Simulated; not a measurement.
## Notes on Li$_{3}$GdBi$_{2}$

```
Li Gd Bi
1.0
     4.49664    0.04116    0.06964
    -2.21267    3.97944    0.02003
     0.11048    0.10048    7.26791
Li Gd Bi
3 1 2
Direct
  0.31222 0.64558 0.64681
  0.60268 0.33036 0.34855
  0.02112 0.02880 0.50808
  0.99245 0.02100 0.02908
  0.31535 0.60892 0.21191
  0.64685 0.28697 0.78561
```

Method: PBE, with U_eff = 5.28 eV on Gd f (all-electron-ortho-atomic projectors), collinear spin; PAW, plane waves to 420 eV, 5×5×3 Γ-centred mesh, fermi-dirac occupations (width 0.0376 eV), atoms fixed.

Magnetic state (reached from a saved solution, and it need not be the lowest): Gd4 up.

**Stress.** The pressure is 7.5 GPa (compression positive), so with the atoms held at these fractions the cell would first expand; the forces are large, so a full relaxation may end otherwise. The principal stresses 4.5, 8.3, 9.8 GPa differ, so its shape would change too.
**Moments.** Gd4 +7.01 μB of spin moment in small spheres round the atoms, which read low; net size 7.00 μB a cell.
**Electronic structure.** The gap on the k mesh is 0.11 eV; the mesh may miss the band edges, so the true gap of this level can be smaller.
**Band edges.** Within 0.7 eV of the edges, the states project mainly on Bi p (73 %) and Gd d (17 %) below the gap and on Gd d (61 %) and Bi p (13 %) above it.

Origin: a strained cell with displaced atoms, so it need not be a known compound. Caveats: an odd or shifted mesh can miss the band edges, so this level's true gap may be smaller; no spin-orbit coupling, which can shift this gap by tenths of an eV; atoms or cell far from equilibrium; the gap is not wide against the smearing.

The run behind this (6 atoms in its input) took 22 s of wall time on 2 threads (processor not recorded). The program was a development build.
